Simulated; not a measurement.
Is this Co4Ge stable against decomposition?

Theory: DFT PBE, scalar-relativistic, plane waves, PAW. All cells share a 420 eV cutoff and Γ-centred k meshes spaced at most about 0.3 Å⁻¹ (about 0.25 or finer for metals, 2π included). Spin is collinear in cells that carry moments; the others ran without spin or lost their moments.

Formation energies are uncorrected and refer to the elements' standard structures at the same level.

These are static total energies at zero pressure. The magnetic state reached may not be the lowest.

The competitors are the elements and 5 reference phases of this chemical system (from databases or known types: Co2Ge, Co3Ge2, Co4Ge, CoGe, CoGe2), relaxed at the same level; other known phases may be missing.

The candidate was reached from: random cell.

Space group P6/mmm (No. 191). a = 3.768 Å, b = 3.768 Å, c = 6.984 Å, α = 90.00°, β = 90.00°, γ = 120.00°
```
atom  site  symmetry       x       y       z
  Ge    1a     6/mmm  0.0000  0.0000  0.0000
  Co    2e       6mm  0.0000  0.0000  0.6775
  Co    2d      -6m2  0.3333  0.6667  0.5000
```

Question: Into what would it decompose?

Answer: Its formation energy is 0.714 eV/atom. The lowest competing mixture at this composition is this:

```json
{"phase": "Co", "space group": "-", "source": "element", "share of atoms": "0.6000", "ΔE_f (eV/atom)": "-0.0005"}
{"phase": "CoGe", "space group": "C2/m (No. 12)", "source": "Materials Project", "share of atoms": "0.4000", "ΔE_f (eV/atom)": "-0.205"}
```

The lowest database cell of Co (-0.0005) lies slightly below the reference, hence the non-zero entry.

The mixture lies at -0.082 eV/atom, and the candidate lies 0.80 eV/atom above it. The candidate matches no cell in the subsets of the Crystallography Open Database and the Materials Project at hand. The margin is far too high for a likely synthesis. It carries parallel moments up to 1.5 μB.
